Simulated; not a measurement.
With PBEsol (plane waves, PAW), ScRhN2 in the trigonal phase (R-3m; Sc on 3b, Rh on 3a, N on 6c) relaxes to a = 3.219 Å, c = 17.465 Å. Sc has 6 nearest neighbours from 2.16 Å (octahedral); Rh has 2 nearest neighbours from 1.82 Å (linear). Its formation energy from the elements is -311 meV/atom, with no fitted shifts.

Electronic character: metallic (no gap). The magnetic state found is non-magnetic (starting moments vanished).

The highest mode at Γ lies at 836 cm⁻¹.

The start of the workflow was typed in or built on a structure type; neither database checked (COD, Materials Project) lists it. Whether it is the stable phase at ambient conditions was not checked. Symmetry was held in the PBEsol relaxation; whether a distortion lowers the energy is not shown. The workflow began spin-polarised and lost its moments. As this level gives no gap, phonon frequencies hold no LO–TO term and depend on the k-mesh and smearing (Fermi–Dirac, 0.1 eV here). The references are the lowest solids computed at this level, not always the standard phases (solids in place of the gases). Spin–orbit coupling is left out wherever it is not named.

Potentials: the later of the program's two PAW sets.
